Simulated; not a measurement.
# Property card for BaS₂

BaS2:
```xyz
6
Lattice="4.6556 2.4040 0.0000 -4.6556 2.4040 0.0000 -4.2635 0.0000 8.0311" Properties=species:S:1:pos:R:3 pbc="T T T"
Ba    -3.1976     0.6728     6.0233
Ba    -1.0659     4.1352     2.0078
S     -0.7240     1.7134     4.1822
S     -5.6712     1.7134     7.8645
S     -3.5395     3.0946     3.8489
S      1.4078     3.0946     0.1666
```

Space group C2/c (No. 15); conventional cell a = 9.3113 Å, b = 4.8080 Å, c = 9.0926 Å, α = γ = 90.00°, β = 117.96°.

Method: plane-wave PAW PBE. The cell and atoms are relaxed at this level. Other levels are named where they apply.

### Cell and energy

* **Volume per atom**: 29.96 Å³
* **Density**: 3.72 g/cm³
* **Formation energy from the elements (no fitted shifts)**: -1.46 eV/atom

### Electronic structure

Band gap: 1.55 eV (indirect)
Valence-band maximum: at L2 (k = 0.000, 0.500, 0.500 in fractions of the reciprocal vectors)
Conduction-band minimum: at Y2 (k = 0.500, 0.500, 0.000 in fractions of the reciprocal vectors)
Smallest direct gap on the standard path: 1.60 eV
Electron effective mass: 0.21, 0.55, 4.2 mₑ (principal values)
Hole effective mass: 0.72, 2.1, 15 mₑ (principal values)

### Mechanics

- Bulk modulus (Birch–Murnaghan fit) = 34.2 GPa
- Pressure derivative B′ = 4.6

The workflow started from an entry of the Crystallography Open Database (COD). Its standing as an ambient phase is unchecked. The cell was relaxed with PBE under the symmetry of its start; its stability against distortions is not shown here. The references are the lowest solids computed at this level, not always the standard phases. Spin–orbit coupling is left out wherever it is not named.

Potentials: the later of the program's two PAW sets.
